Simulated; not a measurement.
**¹⁷O nuclear quadrupole resonance in SiP2O7 at a changed volume**

Cell: a structure deposited in the COD, relaxed with PBE at fixed cell and then changed (volume scaled by 1.02, ions relaxed).

```cif
data_SiP2O7
_symmetry_space_group_name_H-M 'P6_3/m'
_symmetry_Int_Tables_number 176
_cell_length_a 4.7470
_cell_length_b 4.7470
_cell_length_c 11.9959
_cell_angle_alpha 90.000
_cell_angle_beta 90.000
_cell_angle_gamma 120.000
loop_
_atom_site_label
_atom_site_type_symbol
_atom_site_symmetry_multiplicity
_atom_site_Wyckoff_symbol
_atom_site_fract_x
_atom_site_fract_y
_atom_site_fract_z
Si Si 2 b 0.0000 0.0000 0.0000
P P 4 f 0.6667 0.3333 0.3806
O7 O 12 i 0.9395 0.2684 0.0866
O13 O 2 d 0.6667 0.3333 0.2500
```

One atom of each set is listed.

Level of theory: DFT, PBE, plane waves and PAW, scalar-relativistic, 420 eV cutoff, Γ-centred 5×5×2 k-points, Fermi–Dirac smearing 0.02 eV.

¹⁷O: I = 5/2, Q = -25.58 mb (year-2017 value). Static lattice, zero field.

Sites with a gradient: O7 (12 atoms; 1 P at 1.53 Å, 1 Si at 1.77 Å, angle 139°); O13 (2 atoms; 2 P at 1.57 Å, angle 180°).

Problem. The simulated spectrum has lines at 1.24, 1.50, 2.25, 3.00 MHz. Sort them into the sets that belong together, and say which site each set most likely comes from.

Solution. For I = 5/2 and η = 0 the lines are 3|C_Q|/20 and twice that; η pulls their ratio below 2. O7: 1.24, 2.25 MHz (|C_Q| = 7.61 MHz, η = 0.28). O13: 1.50, 3.00 MHz (|C_Q| = 9.99 MHz, η = 0.00).

The sites follow from the calculation. An axis of threefold or higher order runs through O13, so V_zz lies along it and η is zero. Like point charges on the first shell alone (each adding as 1/d³) would give the same order.

The run behind this (20 atoms in its input) took 43 s of wall time on one thread of Arm Neoverse V2. The command was `dft run input.yaml --threads 1 --pin off --max-ram 3072MiB --backend cpu --events-out ev --progress --plain --runs-dir out`. The host was shared, so the time is rough. The program was a development build.
